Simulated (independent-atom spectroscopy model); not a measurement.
X-ray reflectivity of LiNbO₃ / MgO

Simulated: specular X-ray reflectivity by Parratt recursion with Névot-Croce roughness and Henke factors; no beam divergence or background; θ is the grazing angle of incidence, not 2θ. Photon energy 8047.8 eV; layers from the top.

```
 layer  density (g/cm³)  thickness (nm)  roughness of its top (nm)
LiNbO₃              4.4            7.68                       0.75
   MgO             3.58       substrate                       0.57
```

(θ (°), log₁₀ R): (0.100, -0.01), (0.150, -0.02), (0.200, -0.03), (0.250, -0.05), (0.300, -0.62), (0.350, -1.05), (0.400, -1.39), (0.450, -1.70), (0.500, -2.00), (0.550, -2.30), (0.600, -2.58), (0.650, -2.81), (0.700, -2.98), (0.750, -3.08), (0.800, -3.17), (0.850, -3.26), (0.900, -3.38), (0.950, -3.52), (1.000, -3.69), (1.050, -3.88), (1.100, -4.10), (1.150, -4.31), (1.200, -4.48), (1.250, -4.59), (1.300, -4.65), (1.350, -4.70), (1.400, -4.76), (1.450, -4.84), (1.500, -4.96), (1.550, -5.12), (1.600, -5.32), (1.650, -5.55), (1.700, -5.81), (1.750, -6.03), (1.800, -6.17), (1.850, -6.20), (1.900, -6.20), (1.950, -6.23), (2.000, -6.29), (2.050, -6.40), (2.100, -6.55), (2.150, -6.77), (2.200, -7.04), (2.250, -7.38), (2.300, -7.77), (2.350, -8.02), (2.400, -7.99), (2.450, -7.87), (2.500, -7.82), (2.550, -7.84), (2.600, -7.92), (2.650, -8.07), (2.700, -8.28), (2.750, -8.57), (2.800, -8.97)

The reflectivity stays below one half from 0.3° on. Away from its ends the grid shows 1 minimum deeper than 0.02 in log₁₀ R, and log₁₀ R is -9.0 at 2.8°.
